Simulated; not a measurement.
**How far is this B4Ru from the hull?**

Method: DFT PBE, scalar-relativistic, plane waves, PAW. Settings: cutoff 420 eV, Γ-centred meshes spaced at most about 0.3 Å⁻¹, and about 0.25 Å⁻¹ or finer for metals (2π included), Gaussian smearing. No spin polarisation.

Formation energies are uncorrected and refer to the elements' standard structures at the same level.

All energies are static (0 K, no zero-point motion).

The competitors are the elements and 4 reference phases of this chemical system (from databases or known types: B2Ru, B3Ru2, B3Ru7, B8Ru11), relaxed at the same level; other known phases may be missing.

The candidate was reached from: a relaxed cell, shaken at random and relaxed again.

```
B Ru
1.0
     3.55228   -1.44009    0.00000
     3.55228    1.44009    0.00000
    -0.01842    0.00000    3.98348
B Ru
4 1
Direct
  0.84920 0.84920 0.48334
  0.29521 0.29521 0.19369
  0.70479 0.70479 0.80631
  0.15080 0.15080 0.51666
  0.00000 0.00000 0.00000
```

Q: Where does it stand against these competitors?

A: Not stable. Its formation energy is -0.054 eV/atom. The lowest competing mixture at this composition is this:

```json
{"phase": "B", "space group": "-", "source": "element", "share of atoms": "0.4000", "ΔE_f (eV/atom)": "0.000"}
{"phase": "B2Ru", "space group": "Pmmn (No. 59)", "source": "Materials Project", "share of atoms": "0.6000", "ΔE_f (eV/atom)": "-0.288"}
```

The mixture lies at -0.173 eV/atom, and the candidate lies 119 meV/atom above it (118 meV/atom from unrounded values). The candidate matches no cell in the subsets of the Crystallography Open Database and the Materials Project at hand. It is metastable at best. Whether it is a true minimum wasn't tested by phonons. It holds B–B chains (shortest 1.65 Å).
